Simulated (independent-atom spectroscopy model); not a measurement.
# X-ray reflectivity of Ir / Si

Simulated: specular X-ray reflectivity by Parratt recursion with Névot-Croce roughness and Henke factors; no beam divergence or background; θ is the grazing angle of incidence, not 2θ. Photon energy 17479.3 eV; layers from the top.

```csv
layer,density (g/cm³),thickness (nm),roughness of its top (nm)
Ir,21.87,4.49,0.57
Si,2.33,substrate,0.92
```

(θ (°), log₁₀ R): (0.100, -0.04), (0.150, -0.11), (0.200, -0.21), (0.250, -0.36), (0.300, -0.60), (0.350, -0.95), (0.400, -1.42), (0.450, -2.03), (0.500, -2.74), (0.550, -3.05), (0.600, -2.97), (0.650, -3.01), (0.700, -3.16), (0.750, -3.40), (0.800, -3.70), (0.850, -4.03), (0.900, -4.32), (0.950, -4.55), (1.000, -4.74), (1.050, -4.92), (1.100, -5.12), (1.150, -5.35), (1.200, -5.59), (1.250, -5.84), (1.300, -6.09), (1.350, -6.34), (1.400, -6.59), (1.450, -6.84), (1.500, -7.10), (1.550, -7.36), (1.600, -7.63), (1.650, -7.90), (1.700, -8.18), (1.750, -8.47), (1.800, -8.76)

The reflectivity stays below one half from 0.25° on. Away from its ends the grid shows 1 minimum deeper than 0.02 in log₁₀ R, and log₁₀ R is -8.8 at 1.8°.
